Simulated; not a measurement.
## Calculated with an electronic-structure code: GePd$_{3}$, single run

Launch command:

```bash
dft run input.yaml --threads 1 --pin off --max-ram 2560MiB --backend cpu --events-out ev --progress --plain --runs-dir out
```

input.yaml:

```yaml
crystal:
  lattice:
    - [5.37987015, 0.0, 0.0]
    - [0.0, 4.35417151, 0.0]
    - [0.0, 0.0, 4.74133186]
  atoms:
    - { symbol: Pd, position: [0.0, 0.5, 0.67] }
    - { symbol: Pd, position: [0.5, 0.0, 0.33] }
    - { symbol: Ge, position: [0.0, 0.0, 0.33] }
    - { symbol: Ge, position: [0.5, 0.5, 0.67] }
    - { symbol: Pd, position: [0.25, 0.0, 0.833] }
    - { symbol: Pd, position: [0.75, 0.0, 0.833] }
    - { symbol: Pd, position: [0.75, 0.5, 0.167] }
    - { symbol: Pd, position: [0.25, 0.5, 0.167] }
  symmetry: { tolerance: 0.0003 }
kpoints:
  mp_grid: { grid: [4, 4, 4], shift: [0, 0, 0] }
magnetization:
  spin_polarized: false
scf:
  occupations: { method: fermi_dirac, width: 0.3 }
  n_extra_bands: 0
  max_iter: 60
hamiltonian:
  pseudopotentials: { kind: paw }
  xc: r2scan
basis:
  ecutwfc: 500
output:
  forces: true
  stress: true
  eigenvalues: true
```

Origin of the cell: a known structure type with other elements, at an estimated volume, so it need not be a known compound.

Output:

```
Error: inconsistent input (scf.n_extra_bands, scf.occupations.method): n_bands = 68 leaves no empty band above the 68 bands per channel that the deck's 136 electrons occupy, and the occupations search for the Fermi level (a smearing at a finite width, or tetrahedra): a level found among occupied bands alone can fill a metal as an insulator; raise scf.n_extra_bands until at least […]
```

Q: What went wrong?

A: It holds too few bands: `scf.n_extra_bands` typed as 0; `scf.occupations` typed as { method: fermi_dirac, width: 0.3 }. The program refused the input.

Timing: the run behind this (8 atoms in its input) lasted 0.15 s of wall time on one thread (processor not recorded). The program was a development build.
